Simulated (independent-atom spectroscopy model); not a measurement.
# X-ray reflectivity of CuO / HfN / B₄C / LiNbO₃ / GaN

Simulated: specular X-ray reflectivity by Parratt recursion with Névot-Croce roughness and Henke factors; no beam divergence or background; θ is the grazing angle of incidence, not 2θ. Photon energy 6930.3 eV; layers from the top.

| layer | density (g/cm³) | thickness (nm) | roughness of its top (nm) |
| --- | --- | --- | --- |
| CuO | 6.06 | 2.6 | 0.12 |
| HfN | 12.57 | 53.4 | 0.42 |
| B₄C | 2.35 | 4.05 | 0.79 |
| LiNbO₃ | 4.23 | 7.16 | 0.12 |
| GaN | 6.15 | substrate | 0.16 |

(θ (°), log₁₀ R): (0.070, -0.01), (0.090, -0.01), (0.110, -0.01), (0.130, -0.01), (0.150, -0.01), (0.170, -0.02), (0.190, -0.02), (0.210, -0.02), (0.230, -0.02), (0.250, -0.03), (0.270, -0.03), (0.290, -0.03), (0.310, -0.04), (0.330, -0.04), (0.350, -0.05), (0.370, -0.05), (0.390, -0.06), (0.410, -0.07), (0.430, -0.08), (0.450, -0.10), (0.470, -0.13), (0.490, -0.17), (0.510, -0.26), (0.530, -0.42), (0.550, -0.64), (0.570, -0.81), (0.590, -1.03), (0.610, -1.11), (0.630, -1.27), (0.650, -1.52), (0.670, -1.40), (0.690, -1.70), (0.710, -1.94), (0.730, -1.67), (0.750, -1.97), (0.770, -2.49), (0.790, -1.99), (0.810, -2.11), (0.830, -2.97), (0.850, -2.52), (0.870, -2.32), (0.890, -2.77), (0.910, -3.58), (0.930, -2.82), (0.950, -2.81), (0.970, -3.42), (0.990, -4.18), (1.010, -3.28), (1.030, -3.25), (1.050, -3.95)

The reflectivity stays below one half from 0.53° on. Away from its ends the grid shows 6 minima deeper than 0.02 in log₁₀ R, and log₁₀ R is -4.0 at 1.05°. Above the critical angle this step would barely resolve the fastest fringes.
